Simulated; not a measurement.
Input:

Input:
```yaml
crystal:
  lattice:
    - [2.2658022289, 0.0, 0.0]
    - [-1.1329011145, 1.9622422902, 0.0]
    - [0.0, 0.0, 3.5571536427]
  atoms:
    - { symbol: Be, position: [0.3333333333, 0.6666666667, 0.75] }
    - { symbol: Be, position: [0.6666666667, 0.3333333333, 0.25] }
kpoints:
  mp_grid: { grid: [21, 21, 12] }
basis: { xc_grid: 2 }
hamiltonian:
  xc: pbe
  pseudopotentials: { paw: { folder: ./paw }, kind: paw }
scf:
  occupations: { method: gaussian, width: 0.1 }
relax:
  f_tol: 0.01
  max_steps: 60
  cell: { stress_tol: 0.03 }
output: { eigenvalues: true }
```

Output (shortened):

```
Pseudopotential: Be, paw, valence charge 2
Functional definition: PBE
Crystal: 2 atoms, lattice volume = 15.815 Å³
Basis set: ecut = 420 eV, 311 PW (Γ), exchange–correlation on 32×32×48 points (8 copies of the dense FFT grid, shifted against one another)
Bands: 6, of which v1, the nominal top of the filled ones, is band 2 counted from 1 (1 counted from 0)
Symmetry: 24 space group operations
Space group: P63/mmc (ITA 194), of the structure as read, at distance tolerance 2.5e-5 Å
k-points: 336 of 5292
SCF iter   1: F=—  HF=-185.569498 eV  |F-HF|=—  |Δ(HF+E_count)|=         —  Δρ=1.45e-2  dr2=2.44e-2  ethr=3.10e-3  ⟨swp⟩=4.6  Hψ=16629  notcnv=0
preconditioner: auto → none
SCF iter   2: F=—  HF=-185.534684 eV  |F-HF|=—  |Δ(HF+E_count)|=   3.48e-2  Δρ=8.84e-3  dr2=9.34e-3  ethr=6.11e-4  ⟨swp⟩=1.0  Hψ=4704  notcnv=0
SCF iter   3: F=—  HF=-185.524329 eV  |F-HF|=—  |Δ(HF+E_count)|=   1.04e-2  Δρ=5.37e-4  dr2=3.85e-5  ethr=2.34e-4  ⟨swp⟩=1.0  Hψ=2014  notcnv=0
SCF iter   4: F=—  HF=-185.524333 eV  |F-HF|=—  |Δ(HF+E_count)|=   4.10e-6  Δρ=2.55e-5  dr2=6.62e-8  ethr=2.50e-9  ⟨swp⟩=3.8  Hψ=9924  notcnv=0
SCF iter   5: F=-185.524333 eV  HF=-185.524333 eV  |F-HF|=1.65e-9  |Δ(HF+E_count)|=   7.87e-8  Δρ=4.59e-6  dr2=2.23e-9  ethr=1.65e-9  ⟨swp⟩=1.4  Hψ=5713  notcnv=0
SCF 1 converged in 5 iterations: F = -185.524333 eV  dr2 = 2.23e-9
relax step   1: F+E_penalty+E_count = -185.52433304 eV  Δ(F+E_penalty+E_count) = +0.000e0 eV  max|allowed force component| = 7.401e-17 eV/Å  Δτ_max = 0.0000 Å  P = -0.003 GPa  Ω = 15.815 Å³  (5 SCF iters, dr2 threshold 1.00e-7 eV, accepted)
Crystal: 2 atoms, lattice volume = 15.811 Å³
iter 1 solved again at ethr=1.92e-7 eV; its pass at ethr=3.10e-3 eV (dr2=7.69e-6 eV) is discarded
SCF iter   1: F=—  HF=-185.524486 eV  |F-HF|=—  |Δ(HF+E_count)|=         —  Δρ=2.61e-4  dr2=7.64e-6  ethr=1.92e-7  ⟨swp⟩=2.6  Hψ=19109  notcnv=0
preconditioner: auto → none
SCF iter   2: F=—  HF=-185.524520 eV  |F-HF|=—  |Δ(HF+E_count)|=   3.41e-5  Δρ=1.22e-4  dr2=1.63e-6  ethr=1.91e-7  ⟨swp⟩=1.0  Hψ=2016  notcnv=0
SCF iter   3: F=-185.524519 eV  HF=-185.524519 eV  |F-HF|=6.35e-10  |Δ(HF+E_count)|=   1.64e-7  Δρ=4.81e-6  dr2=1.75e-9  ethr=5.00e-9  ⟨swp⟩=2.2  Hψ=5780  notcnv=0
SCF 2 converged in 3 iterations: F = -185.524519 eV  dr2 = 1.75e-9
relax step   2: F+E_penalty+E_count = -185.52451949 eV  Δ(F+E_penalty+E_count) = -1.864e-4 eV  max|allowed force component| = 2.591e-16 eV/Å  Δτ_max = 0.0000 Å  P = -0.014 GPa  Ω = 15.811 Å³  energy of the carried Pulay correction = +1.365e-6 eV  (3 SCF …
Crystal: 2 atoms, lattice volume = 15.809 Å³
iter 1 solved again at ethr=3.89e-9 eV; its pass at ethr=3.10e-3 eV (dr2=1.56e-7 eV) is discarded
SCF iter   1: F=—  HF=-185.524487 eV  |F-HF|=—  |Δ(HF+E_count)|=         —  Δρ=3.87e-5  dr2=1.56e-7  ethr=3.89e-9  ⟨swp⟩=2.2  Hψ=19005  notcnv=0
preconditioner: auto → none
SCF iter   2: F=—  HF=-185.524522 eV  |F-HF|=—  |Δ(HF+E_count)|=   3.51e-5  Δρ=1.53e-5  dr2=2.48e-8  ethr=3.89e-9  ⟨swp⟩=2.2  Hψ=2674  notcnv=0
SCF iter   3: F=-185.524522 eV  HF=-185.524522 eV  |F-HF|=6.97e-11  |Δ(HF+E_count)|=   1.98e-9  Δρ=2.27e-6  dr2=4.56e-10  ethr=4.25e-10  ⟨swp⟩=3.0  Hψ=4380  notcnv=0
SCF 3 converged in 3 iterations: F = -185.524522 eV  dr2 = 4.56e-10
relax step   3: F+E_penalty+E_count = -185.52452206 eV  Δ(F+E_penalty+E_count) = -2.574e-6 eV  max|allowed force component| = 2.035e-16 eV/Å  Δτ_max = 0.0000 Å  P = -0.005 GPa  Ω = 15.809 Å³  energy of the carried Pulay correction = +1.821e-6 eV  (3 SCF …
Crystal: 2 atoms, lattice volume = 15.809 Å³
iter 1 solved again at ethr=1.23e-9 eV; its pass at ethr=3.10e-3 eV (dr2=4.92e-8 eV) is discarded
SCF iter   1: F=—  HF=-185.524485 eV  |F-HF|=—  |Δ(HF+E_count)|=         —  Δρ=7.47e-6  dr2=3.48e-9  ethr=1.23e-9  ⟨swp⟩=3.1  Hψ=23363  notcnv=0
preconditioner: auto → none
SCF iter   2: F=—  HF=-185.524520 eV  |F-HF|=—  |Δ(HF+E_count)|=   3.50e-5  Δρ=1.60e-6  dr2=8.25e-11  ethr=8.70e-11  ⟨swp⟩=2.2  Hψ=2780  notcnv=0
SCF iter   3: F=—  HF=-185.524520 eV  |F-HF|=—  |Δ(HF+E_count)|=  1.41e-10  Δρ=9.05e-7  dr2=2.50e-11  ethr=1.00e-12  ⟨swp⟩=4.1  Hψ=5452  notcnv=0
SCF iter   4: F=-185.524520 eV  HF=-185.524520 eV  |F-HF|=0.00e0  |Δ(HF+E_count)|=  7.00e-11  Δρ=3.77e-8  dr2=1.27e-13  ethr=1.00e-12  ⟨swp⟩=3.0  Hψ=6403  notcnv=0
SCF 4 converged in 4 iterations: F = -185.524520 eV  dr2 = 1.27e-13
relax step   4: F+E_penalty+E_count = -185.52451968 eV  Δ(F+E_penalty+E_count) = +2.380e-6 eV  max|allowed force component| = 2.220e-16 eV/Å  Δτ_max = 0.0000 Å  P = -0.005 GPa  Ω = 15.809 Å³  stress off target by 6.25e-3 GPa  SCF on the basis re-selected at …
basis re-selected at this cell: Δ(F+E_penalty+E_count) = +2.380e-6 eV, ΔP = +0.000 GPa vs the last step
the relaxation is at rest under the 24 symmetry operations that the run kept from its start: a minimum is not shown …
SCF converged after 4 iterations
Stability not checked: this state was not tested for a lower state beside it, because too few of the mixer's solves of this state at the end of the SCF gave a …
Free energy (F): -185.524520 eV
Harris-Foulkes:  -185.524520 eV  (|F-HF|=0.00e0)
Internal energy: -185.522982 eV  (E = F + TS)
E sigma→0 (E₀):  -185.523751 eV
Entropy (-TS):   -0.001538 eV (-0.769 meV/atom)
Fermi energy:    8.162368 eV
--- Per-component energies (eV) ---
  E_band       = 12.264327
  E_kinetic    = 42.697865
  E_local      = 6.383926  (includes V_loc(G=0)·N_el)
  E_nonlocal   = 7.580432
  E_hartree    = 0.077445
  E_xc         = -40.864519
  E_vxc        = -41.432822  (∫ρ·V_xc dr)
  E_paw        = -117.903280  (= ΣΔE_a)
  E_vpaw       = -3.119962  (= ΣTr[D̂ρ^β])
  E_aug_tail   = -0.000001  (compensation charges beyond the density's cutoff)
  E_ewald      = -83.494849
  E_smearing   = -0.001538  (= −TS)
  E_closure    = 0.000000  (closes the sum)
  Σ components = -185.524520   (vs F -185.524520, Δ=0.00e0)
  [band-id]    e_kinetic+e_local+e_nonlocal+2·e_hartree+e_vxc+e_vpaw+e_augmentation_tail = 12.264327   (vs E_band 12.264327, Δ=-7.13e-8)
--- Forces (eV/Å), atoms counted from 1 ---
  atom   1  Be     0.00000000     0.00000000     0.00000000
  atom   2  Be     0.00000000     0.00000000     0.00000000
  max |Σ_I F_I| component: 7.40e-17 eV/Å
--- Stress (GPa, compression-positive) ---
       -0.004447       0.000000       0.000000
        0.000000      -0.004447       0.000000
        0.000000       0.000000      -0.006250
  P = ⅓ Tr σ = -0.0050 GPa (-0.050 kbar)
--- Band table (eV; the first three rows and the last of 336) ---
  k-point 0: bands = ["-3.2275", "3.6693", "9.2137", "24.1374", "24.1374", "26.9850"]
  k-point 1: bands = ["-3.1674", "3.3088", "9.7145", "24.1923", "24.1923", "26.9658"]
  k-point 2: bands = ["-2.9870", "2.4822", "10.9603", "24.3540", "24.3540", "26.8983"]
  k-point 335: bands = ["6.9960", "6.9960", "8.4856", "8.4856", "14.4173", "14.4173"]
--- Relaxed structure (3 steps of the walk, 3 accepted, 1 SCFs on fresh bases) ---
  F+E_penalty+E_count = -185.52451968 eV   max|allowed force component| = 2.220e-16 eV/Å   (the final SCF, on the basis selected at the relaxed cell)
  cell:  # Å, volume = 15.8094 Å³
    - [2.2624507474868834, 2.882485323334093e-11, 0.0]
    - [-1.1312253737684048, 1.9593398221203209, 0.0]
    - [0.0, 0.0, 3.5663600841622745]
  atoms:
    - { symbol: Be, position: [0.3333333333333334, 0.6666666666666667, 0.7500000000000001] }
    - { symbol: Be, position: [0.6666666666666667, 0.33333333333333337, 0.25000000000000006] }
```

Cost: very roughly 15 core-seconds on shared cores.

Space group P6_3/mmc (hcp (Mg type)). Symmetry was held in the PBE relaxation.

Potentials: the earlier of the program's two PAW sets.

The program is a plane-wave DFT code.
